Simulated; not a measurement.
Question: CsSnBr$_{3}$ (cubic perovskite, Pm-3m) is relaxed with PBE (plane waves, PAW). What lattice parameters of the conventional cell result?

Answer: a = 5.887 Å.

Question: Is it a metal or does it have a gap at this level?

Answer: A gap of 0.63 eV, direct.

The cell was relaxed with PBE under the symmetry of its start; of distortions, only those at the zone centre were tested. Scalar-relativistic: spin–orbit coupling is off unless named, which matters more the heavier the elements.

Potentials: the later of the program's two PAW sets.
